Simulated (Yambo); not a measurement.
Yambo run on WTe₂ (space group P6_3/mmc, No. 194). The wavefunctions are PBE (stringent potentials; Quantum ESPRESSO, PseudoDojo norm-conserving, 107 Ry, without SOC) ones on a 3×3×1 mesh (62 occupied bands); a = 3.4994 Å, b = 3.4994 Å, c = 13.7304 Å, α = 90.00°, β = 90.00°, γ = 120.00°.

Yambo input:

```
rim_cut
gw0
dyson
el_el_corr
HF_and_locXC
ppa
em1d
RandQpts= 1000000
RandGvec= 1 Ry
EXXRLvcs= 106.6 Ry
VXCRLvcs= 426.4 Ry
Chimod= "HARTREE"
% BndsRnXp
 19 | 270 |
%
NGsBlkXp= 12 Ry
% LongDrXp
 1.0 | 1.0 | 1.0 |
%
PPAPntXp= 27.2114 eV
% GbndRnge
 1 | 270 |
%
GTermKind= "BG"
DysSolver= "n"
ExtendOut
% QPkrange
 3 | 3 | 62 | 63 |
%
```

k points by index: 3 = K.

Resulting energies as the program prints them:

```
#    K-point    Band    Eo [eV]    E [eV]    E-Eo [eV]    Vxc [eV]    Vnlxc [eV]    Sc|Eo [eV]    Sc|E [eV]    dSc/dw|Eo [eV]    Re(Z)    Im(Z)
#
    3    62    0.000000    0.010927    0.010927    -15.08329    -15.45998    0.390573    0.387617    -7.386572    0.786500    -0.001333
    3    63    1.068843    1.456871    0.388028    -15.69152    -10.86308    -4.331783    -4.440417    -7.616204    0.781314    -0.001376
```
(The two width columns are left out.) Convergence of these settings isn't established.

Geometry relaxed with PBE+D3(BJ).

The structure is a Materials Project entry; no match was found in the copy of COD used, and its stability was not checked.
